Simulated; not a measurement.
With the unnamed program at the PBEsol level (PAW), WO3 in the hexagonal phase (P6/mmm; W on 3f, O on 6l, O on 3g) relaxes to a = 7.389 Å, c = 3.800 Å. W has 6 nearest neighbours from 1.90 Å (octahedral); O on 6l has 2 nearest neighbours from 1.90 Å (bent); O on 3g has 2 nearest neighbours from 1.90 Å (linear). Its formation energy from the elements is -2.13 eV/atom, with no fitted shifts.

It is gapped at this level: 0.61 eV (indirect). The valence maximum lies at A and the conduction minimum at Γ. HSE06 on the same cell gives 1.73 eV. Gap from PBEsol with spin–orbit coupling: 0.55 eV. The electron mass is 0.16, 0.33, 0.33 mₑ (principal values).

The bulk modulus is 1840 kbar. The relaxed-ion elastic constants in GPa are C11 = 390, C12 = 91.4, C13 = 32.5, C33 = 596, C44 = 60.5. The elastic constants imply a Debye temperature near 572 K. Perturbation theory gives ε∞ = 7.35 (xx = yy), 8.46 (zz). Born charges are W +12.17, O -4.32 to -3.93 e. Bader charges are W +3.06, O -1.03 to -1.02 e.

The workflow started from a Materials Project entry (that database holds measured and hypothetical structures alike); the Crystallography Open Database files this formula in space group No. 191, but the cells were not matched. Its standing as an ambient phase is unchecked. The PBEsol relaxation kept the symmetry of its start; whether a distortion lowers the energy is not shown. No spin polarisation was allowed. No Hubbard U is applied. The references are the lowest solids computed at this level, not always the standard phases (solids in place of the gases). Scalar-relativistic: spin–orbit coupling is off unless named, which matters more the heavier the elements.

Potentials: the later of the program's two PAW sets.
